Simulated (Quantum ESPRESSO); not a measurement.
## BiBrO (changed cell): field gradients at the nuclei

```
BiBrO
1.0
    3.88855     0.00000     0.00000
    0.00000     3.88855     0.00000
    0.00000     0.00000     8.56221
Bi Br O
2 2 2
Direct
  0.00000   0.50000   0.85038
  0.50000   0.00000   0.14962
  0.50000   0.00000   0.66316
  0.00000   0.50000   0.33684
  0.00000   0.00000   0.00000
  0.50000   0.50000   0.00000
```
The cell was made here from a computed Materials Project entry: strained by +2 % along the unique axis and by -1 % across it, atoms relaxed (PBE without dispersion, pw.x of a modified build of Quantum ESPRESSO, symmetry kept). The parent is BiBrO in P4/nmm; whether this form has been observed was not checked. Stability against distortions was not tested. The layers lie 2.8 Å apart; this gap hangs on dispersion, and neither it nor the stacking was checked against the measured crystal.

Computed: field gradients by PBE PAW (JTH datasets; density from pw.x of Quantum ESPRESSO, gradients reconstructed from it by a script), 22.5 Ha, k-mesh 6×6×3 through Γ.

| site | site symmetry | Vzz (10²¹ V/m²) | η_Q | ∣C_Q∣ (MHz) |
|---|---|---|---|---|
| Bi (atoms 1, 2) | 4mm | -10.19 | 0.00 | 127 (²⁰⁹Bi) |
| Br (atoms 3, 4) | 4mm | -4.46 | 0.00 | 33.8 (⁷⁹Br) |
| O (atoms 5, 6) | -4m2 | 0.34 | 0.00 | 0.21 (¹⁷O) |

Quadrupole moments taken as inputs (sizes, barn, from the tables of PySCF and pymatgen): ²⁰⁹Bi 0.516, ⁷⁹Br 0.313, ¹⁷O 0.0256.

Principal values are ordered |Vxx| ≤ |Vyy| ≤ |Vzz|, η = (Vxx − Vyy)/Vzz, and C_Q = eQVzz/h is given by its size. Cores are frozen. Against all-electron runs on small test molecules, this scheme's |Vzz| missed by −5 % on Br, −2 to +6 % on O. Bi had no test against all-electron runs. Spin–orbit coupling is left out, a limit on Bi.
